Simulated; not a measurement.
Total density of states per atom from the unnamed program at the r²SCAN level (PAW), in 0.25 eV bins, energy from the Fermi level:

```
E (eV) | states/eV/atom
    -7.85 |  0.09
    -7.60 |  0.12
    -7.35 |  0.13
    -7.10 |  0.17
    -6.85 | # 0.20
    -6.60 | # 0.25
    -6.35 | # 0.32
    -6.10 | # 0.55
    -5.85 | ############################## 12.1
    -5.60 | ####### 2.85
    -5.35 | # 0.53
    -5.10 | # 0.27
    -4.85 |  0.16
    -4.60 |  0.10
    -4.35 |  0.06
    -4.10 |  0.06
    -3.85 |  0.10
    -3.60 |  0.14
    -3.35 |  0.17
    -3.10 |  0.20
    -2.85 | # 0.27
    -2.60 | # 0.45
    -2.35 | ## 0.72
    -2.10 | ## 0.95
    -1.85 | ## 0.72
    -1.60 | # 0.51
    -1.35 | ## 0.65
    -1.10 | ## 0.78
    -0.85 | ## 0.76
    -0.60 | # 0.55
    -0.35 | ## 0.73
    -0.10 | # 0.34
     0.15 | # 0.45
     0.40 | ## 0.83
     0.65 | ## 0.87
     0.90 | ### 1.09
     1.15 | ##### 2.20
     1.40 | ########################### 10.9
     1.65 | ####### 2.78
     1.90 | ### 1.12
     2.15 | ### 1.02
     2.40 | ## 0.68
     2.65 | ## 0.73
     2.90 | ### 1.12
     3.15 | ## 0.71
     3.40 | ## 0.73
     3.65 | ## 0.82
     3.90 | ## 0.65
     4.15 | ## 0.66
     4.40 | # 0.58
     4.65 | ## 0.65
```

### Question
Which compound is it?
A. MgInCu4, F-43m (Mg on 4a, In on 4c, Cu on 16e)
B. Ba2InOsO6, Fm-3m (Ba on 8c, In on 4b, Os on 4a, O on 24e)
C. GdIn, L1₀ or tetragonal B2
D. K2NaInP2, Ibam (K on 8j, Na on 4a, In on 4b, P on 8j)

### Answer
C, GdIn, L1₀ or tetragonal B2. Within 0.5 eV of the Fermi level: Gd 5d 60 %, In 5p 25 %, Gd 4f 6 %. Projections are on Löwdin-orthogonalised atomic valence shells; empty p or d shells of many metals are not among them.

Space group P4/mmm: this is the cubic CsCl-type (B2, Pm-3m) structure, which stretched along c when relaxed with antiferromagnetic order. The workflow started from an entry of the Crystallography Open Database (COD), which files this formula under 2 space groups. Its standing as an ambient phase is unchecked. Symmetry was held in the r²SCAN relaxation, as lowered by the spin order; its stability against distortions is not shown here. Spin order of the final state: antiferromagnetic, chosen from 4 collinear starts compared on coarse meshes (ties went to the first, and starts can fall back to one state), not a proven ground state. The 4f shell of Gd is half filled, with one spin full and the other empty on each atom. No Hubbard U is applied. Spin–orbit coupling is left out wherever it is not named.

Potentials: the later of the program's two PAW sets.
